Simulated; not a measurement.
CaO (zinc blende, F-43m) at seven volumes, PBEsol in a plane-wave PAW code, scaled uniformly. One row is withheld.

```
V (Å³/atom)  P (GPa)  gap on the k-mesh (eV)
-----------  -------  ----------------------
15.804          9.36                    3.61
16.325          5.75                    3.50
16.846          2.65                    3.40
17.367          0.00                    3.30
17.888             ?                       ?
18.409         -4.23                    3.10
18.930         -5.91                    3.00
```

Fit the shown pressures and predict the withheld one.

P = (3/2)B₀(x^(7/2) − x^(5/2))[1 + (3/4)(B′ − 4)(x − 1)] with x = (V₀/V)^(2/3). Least squares on the six rows gives V₀ = 17.367 Å³/atom, B₀ = 81.8 GPa, B′ = 4.10. At V = 17.888, x = 0.9805 and P = -2.28 GPa. The run itself gave -2.28 GPa.

Do the same for the gap.

A parabola in y = ln(V/V₀) gives E_g = 3.30 + (-3.4)y + (-1)y² eV; at y = 0.0296 that is 3.20 eV. The run gave 3.19 eV.

The start of the workflow was typed in or built on a structure type; neither database checked (COD, Materials Project) lists it. It is not the phase usual at ambient conditions (space group No. 225). The PBEsol relaxation kept the symmetry of its start; phonons on a q-mesh show no instability.

Potentials: the earlier of the program's two PAW sets. The files were generated under PBE; for other functionals the program regenerates the frozen cores, and for LDA and PBEsol the local potential too.
